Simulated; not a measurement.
TePHO5: a ladder of calculations

Cell of run 1: a computed structure from the Materials Project (it need not be an observed phase).

Space group P-1 (No. 2); a = 5.4215, b = 5.4860, c = 7.8122 Å, α = 109.57°, β = 104.60°, γ = 96.35°.

```csv
site,Wyckoff,site symmetry,x,y,z
Te1,1h,-1,0.5000,0.5000,0.5000
Te2,1a,-1,0.0000,0.0000,0.0000
H,2i,1,0.9697,0.2994,0.3379
P,2i,1,0.5631,0.8704,0.2265
O7,2i,1,0.8868,0.6690,0.7177
O8,2i,1,0.6763,0.1708,0.3620
O9,2i,1,0.3488,0.3049,0.6601
O10,2i,1,0.6803,0.8087,0.0579
O11,2i,1,0.2619,0.8110,0.1501
```

One atom of each set is listed.

All runs are DFT with the program (plane waves and PAW, scalar-relativistic unless spin–orbit coupling is named, Γ-centred meshes, Fermi–Dirac smearing where given) in this cell.

Run 1: PBE, atoms as given; 420 eV, 4×4×3 k-points, smearing 0.02 eV.
Run 2: r2SCAN, atoms as given; 500 eV, 4×4×3 k-points, smearing 0.02 eV.
Run 3: PBE with spin–orbit coupling, atoms as given; 420 eV, 4×4×3 k-points, smearing 0.02 eV.

(1) What does each run give, and what moves the gradients most?

Answers

(1) 

| run | Te1 V_zz (η) | Te2 V_zz (η) | O7 V_zz (η) |
| --- | --- | --- | --- |
| 1 | 9.38 (0.29) | 10.90 (0.66) | -12.10 (0.26) |
| 2 | 9.49 (0.34) | 10.86 (0.74) | -12.43 (0.27) |
| 3 | 9.43 (0.30) | 10.94 (0.67) | -12.14 (0.25) |

V_zz in 10²¹ V/m²; 3 of the 9 sets of like atoms are followed. Against run 1, the gradient tensors on these sites move by at most 0.57 in run 2 (Te2), 0.14 in run 3 (Te2). Taken one at a time, the functional (r2SCAN with its higher cutoff) moves the tensors on these sites by up to 0.57 (largest principal value of the change, on Te2), spin–orbit coupling by 0.14 (Te2).

In run 2 the atoms aren't at the calculated equilibrium (largest force 0.62 eV/Å).

Time and hardware: 3 timed runs behind this (inputs of 16 atoms) took 39 s to 5.4 min of wall time each, on one thread of Arm Neoverse V1. Launch command: `dft run input.yaml --threads 1 --pin off --max-ram 2560MiB --backend cpu --events-out ev --progress --plain --runs-dir out`. The hosts were shared, and the program was a development build.
